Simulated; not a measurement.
TiO$_{2}$:
```yaml
crystal:
  lattice:
    - [4.78107, 0.00000, 0.00000]
    - [0.00000, 4.86155, 0.00000]
    - [-0.87474, 0.00000, 4.92557]
  atoms:
    - { symbol: Ti, position: [0.27862, 0.44497, 0.71365] }
    - { symbol: Ti, position: [0.72138, 0.55503, 0.28635] }
    - { symbol: Ti, position: [0.72138, 0.94497, 0.78635] }
    - { symbol: Ti, position: [0.27862, 0.05503, 0.21365] }
    - { symbol: O, position: [0.44384, 0.74141, 0.96931] }
    - { symbol: O, position: [0.55616, 0.25859, 0.03069] }
    - { symbol: O, position: [0.55616, 0.24141, 0.53069] }
    - { symbol: O, position: [0.44384, 0.75859, 0.46931] }
    - { symbol: O, position: [0.06517, 0.32783, 0.34676] }
    - { symbol: O, position: [0.93483, 0.67217, 0.65324] }
    - { symbol: O, position: [0.93483, 0.82783, 0.15324] }
    - { symbol: O, position: [0.06517, 0.17217, 0.84676] }
```

Cartesian axes are those of the cell as given.

Task: Give the high-frequency dielectric tensor and the Born effective charge tensors of the independent atoms from DFPT, PBEsol (plane waves, PAW).

Result: 
ε∞:
```
7.70  0.00  0.22
0.00  8.07  0.00
0.22  0.00  7.14
```
Z* of atom 1 (Ti), rows: field, columns: displacement, in e:
```
 5.68   0.56   0.11
 0.34   5.80  -0.08
 0.10  -0.47   4.89
```
Z* of atom 5 (O), rows: field, columns: displacement, in e:
```
-2.51  -0.47  -0.06
-0.46  -2.79  -0.52
 0.02  -0.35  -2.56
```
Z* of atom 9 (O), rows: field, columns: displacement, in e:
```
-3.17   1.48  -0.05
 1.87  -3.02  -0.85
-0.11  -0.82  -2.33
```

Space group P2_1/c. The first step of the workflow began from a Materials Project structure, measured or hypothetical; the Crystallography Open Database files this formula in space group No. 14, but the cells were not matched. It is not the phase usual at ambient conditions (space group No. 61, 136, 141). Symmetry was held in the PBEsol relaxation; its stability against distortions is not shown here. The run is not spin-polarised.

Potentials: the earlier of the program's two PAW sets. The files were generated under PBE; for other functionals the program regenerates the frozen cores, and for LDA and PBEsol the local potential too.
